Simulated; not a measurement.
Starting cell, TiSi$_{2}$ (C54 type, space group Fddd):

```
TiSi2
1.0
    0.00000     4.09012     4.24970
    2.38007     0.00000     4.24970
    2.38007     4.09012     0.00000
Si Ti
4 2
Cartesian
  2.38007   5.42944   4.24970
  2.38007   2.75080   4.24970
  3.57010   4.79586   6.37454
  3.57010   7.47450   6.37454
  0.00000   0.00000   0.00000
  1.19003   2.04506   2.12485
```

Scan: atom 6 (Ti, nearest neighbour Si at 2.536 Å; its periodic images, 4.7 Å or more away, move with it) is displaced along Cartesian z, direction (0.000, 0.000, 1.000) in Cartesian axes, by s. The other atoms stay.

All values below come from PBEsol (plane waves to 420 eV, PAW, scalar-relativistic). k mesh 10×10×10 (Γ-centred), Fermi-Dirac smearing 0.05 eV. With partly filled bands, energies and forces of such displacements shift with the k mesh and the smearing. F∥ is the force on the atom along that direction. The PAW data are the program's earlier set. TiSi2 is run without spin polarisation. TiSi2 was relaxed with its symmetry unable to fall.

```json
[
 {"s (Å)": "-0.510", "F∥ (eV/Å)": "10.083"},
 {"s (Å)": "-0.408", "F∥ (eV/Å)": "7.451"},
 {"s (Å)": "-0.306", "F∥ (eV/Å)": "5.200"},
 {"s (Å)": "-0.204", "F∥ (eV/Å)": "3.272"},
 {"s (Å)": "-0.102", "F∥ (eV/Å)": "1.577"},
 {"s (Å)": "0.000", "F∥ (eV/Å)": "0.000"},
 {"s (Å)": "0.102", "F∥ (eV/Å)": "-1.577"},
 {"s (Å)": "0.204", "F∥ (eV/Å)": "-3.272"},
 {"s (Å)": "0.306", "F∥ (eV/Å)": "-5.200"},
 {"s (Å)": "0.408", "F∥ (eV/Å)": "-7.451"},
 {"s (Å)": "0.510", "F∥ (eV/Å)": "-10.083"}
]
```

What is the force constant k = d²E/ds² of this move at s = 0?

15.3 eV/Å². The forces along the line at the two nearest points give (1.577 − (-1.577)) / (2·0.102) = 15.46 eV/Å²; the next pair corrects for the finite step.

(A displaced cell: forces are minus the slopes of the energy, force constants its curvatures, and phonons follow from these.)
